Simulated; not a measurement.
One crystal and one scan (energy against volume) at two levels, r2SCAN+rVV10 (plane waves to 500 eV, PAW, scalar-relativistic) and PBE-D3(BJ) (plane waves to 420 eV, PAW, scalar-relativistic), each from its own relaxed cell and on its own mesh. The cell shown is that of r2SCAN+rVV10.

ZrSe2 (CdI2 type)

```
CELL_PARAMETERS angstrom
      3.78848     0.00000     0.00000
     -1.89424     3.28092     0.00000
      0.00000     0.00000     6.18158
ATOMIC_POSITIONS crystal
  Zr 0.00000 0.00000 0.00000
  Se 0.33333 0.66667 0.25374
  Se 0.66667 0.33333 0.74626
```

Equation-of-state scan: isotropic scaling of the cell above, V₀ being its volume. The atoms relax within the cell's symmetry.

E stands for the smeared free energy. ZrSe2 is run without spin polarisation. ZrSe2 was relaxed with its symmetry unable to fall. With the shape held, the modulus is that of even scaling; a crystal free to change shape is softer. Percentages come from the unrounded values.

Results of r2SCAN+rVV10:

- Lattice constant a (Å) = 3.788
- Lattice constant c (Å) = 6.182
- Relaxed volume (Å³/atom) = 25.61
- Band gap of the relaxed cell, no spin-orbit coupling (eV) = 0.59
- Bulk modulus at fixed cell shape B₀ (third-order Birch-Murnaghan fit) (GPa) = 39.9

Q: What does PBE-D3(BJ) give for the same quantities?

A: 
```json
[
 {"quantity": "Lattice constant a (Å)", "PBE-D3(BJ)": "3.735", "r2SCAN+rVV10 − PBE-D3(BJ)": "+0.053 (+1.4 %)"},
 {"quantity": "Lattice constant c (Å)", "PBE-D3(BJ)": "6.032", "r2SCAN+rVV10 − PBE-D3(BJ)": "+0.150 (+2.5 %)"},
 {"quantity": "Relaxed volume (Å³/atom)", "PBE-D3(BJ)": "24.29", "r2SCAN+rVV10 − PBE-D3(BJ)": "+1.32 (+5.4 %)"},
 {"quantity": "Band gap of the relaxed cell, no spin-orbit coupling (eV)", "PBE-D3(BJ)": "0.02", "r2SCAN+rVV10 − PBE-D3(BJ)": "+0.57"},
 {"quantity": "Bulk modulus at fixed cell shape B₀ (third-order Birch-Murnaghan fit) (GPa)", "PBE-D3(BJ)": "39.2", "r2SCAN+rVV10 − PBE-D3(BJ)": "+0.7 (+1.9 %)"}
]
```

r2SCAN+rVV10 gives the higher value for: lattice constant a; lattice constant c; relaxed volume; band gap of the relaxed cell, no spin-orbit coupling; bulk modulus at fixed cell shape B₀. (PBE-D3(BJ)) At this level the bands of ZrSe2 touch or barely overlap; measurements give the solid a gap. Neither level is exact: the differences show how much the result hangs on the functional.

(Under strain, the slope of the energy per volume gives the stress and its curvature an elastic modulus.)
